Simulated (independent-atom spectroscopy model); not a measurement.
## Angle-resolved photoemission from 3.5 nm ZnO on Al₂O₃

Simulated: angle-resolved photoelectron peak ratio of a uniform film on a substrate, with effective attenuation lengths from TPP-2M inelastic mean free paths (nominal band gaps) corrected for elastic scattering by the single-scattering albedo, Dirac-Hartree-Slater cross sections, magic-angle geometry in the dipole approximation. Angles are from the surface normal. Film ZnO (4.96 g/cm³) on Al₂O₃ (3.95 g/cm³), photon energy 1253.6 eV, peaks Zn 2p3/2 (film) and Al 2s (substrate).

Attenuation lengths: 0.577 nm for the film peak in the film, 1.92 nm for the substrate peak in the film and 2.39 nm in the substrate.

The ratio is R = R∞·[1 − exp(−d/(L_f cos θ))]/exp(−d/(L_s cos θ)), with L_f and L_s the first two lengths and R∞ = 4.995 the ratio of the bulk signals, which holds the third.

| emission angle (°) | film/substrate ratio |
| --- | --- |
| 0 | 30.8 |
| 10 | 31.7 |
| 20 | 34.7 |
| 30 | 40.9 |
| 40 | 53.9 |
| 45 | 65.7 |
| 50 | 85.1 |
| 55 | 120 |
